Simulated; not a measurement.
Relaxed MoSe₂ (2H-MoS2 type, space group P6_3/mmc):

```xyz
6
Lattice="3.3054 0.0000 0.0000 -1.6527 2.8626 0.0000 0.0000 0.0000 13.0957" Properties=species:S:1:pos:R:3 pbc="T T T"
Mo     0.0000     1.9084     3.2739
Mo     1.6527     0.9542     9.8218
Se     0.0000     1.9084     8.1644
Se     1.6527     0.9542     1.6166
Se     1.6527     0.9542     4.9313
Se     0.0000     1.9084    11.4792
```

In this cell atom 1 (Mo, nearest neighbour Se at 2.528 Å; its periodic images, 3.3 Å or more away, move with it) is moved by s towards the nearest neighbour, unit vector (-0.654, -0.378, -0.656); all other atoms and the cell stay fixed.

Method: r2SCAN+rVV10 (plane waves to 500 eV, PAW, scalar-relativistic). k mesh 9×9×2 (Γ-centred), Fermi-Dirac smearing 0.05 eV. Energies are smeared free energies. Left out: 1 of 11 points, with atoms too close for the PAW data. As the smearing reaches across the gap at some points, energies and forces of such displacements shift with the k mesh and the smearing. MoSe2 is run without spin polarisation. MoSe2 was relaxed with its symmetry unable to fall. ΔE is measured from the undisplaced structure. The last digit holds for this mesh only.

| s (Å) | ΔE (meV/cell) |
|---|---|
| -0.510 | 2755.2 |
| -0.408 | 1806.8 |
| -0.306 | 1025.8 |
| -0.204 | 457.4 |
| -0.102 | 114.6 |
| 0.000 | 0.0 |
| 0.102 | 116.0 |
| 0.204 | 471.1 |
| 0.306 | 1085.5 |
| 0.408 | 1997.8 |

Q: What force constant k = d²E/ds² at s = 0 does the table give?

A: 22 eV/Å². It is the second difference of the nearest points, corrected with the next pair.

Q: With k = 22.12 eV/Å² from the forces, is the well harmonic out to s = 0.408 Å?

A: ½ks² = 1841 meV/cell against the computed 1998 meV/cell, so the well is stiffer than harmonic there.

(For displaced atoms, the force is minus the slope of the energy, and its curvature is a force constant, which sets phonon frequencies.)
